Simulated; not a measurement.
A: hypothetical TeO2 (fluorite), a = 5.324 Å, b = 5.324 Å, c = 5.324 Å, α = 90.00°, β = 90.00°, γ = 90.00°
B: CsPbCl$_{3}$ (cubic perovskite), a = b = c = 5.619 Å, α = β = γ = 90.00°
C: Ni (fcc, Cu type), a = b = c = 3.4628 Å, α = β = γ = 90.00°
D: BAs (zinc blende), a = b = c = 4.768 Å, α = β = γ = 90.00°

Scan: energy over volume and axial ratio (atoms clamped). All come from one method, each on a k mesh of its own. All were relaxed with their symmetry unable to fall. Relaxed Ni ends ferromagnetic. Spin-orbit coupling is left out. TeO2 was placed on the fluorite prototype; in this space group it isn't among the measured cells at hand, so it is a hypothetical phase, unless it forms under other conditions; the measured ambient cells at hand have space group No. 19 or 61 or 92. This is a high-temperature form of CsPbCl3.

Q: Order them by shear modulus C′ = (C11 − C12)/2 (fitted) (lowest first) at the level PBEsol (plane waves to 420 eV, PAW, scalar-relativistic).

A: B (25 GPa), C (70 GPa), D (103 GPa), A (129 GPa)

(A scan under strain: stresses follow from slopes of the energy per volume, elastic moduli from its curvatures.)
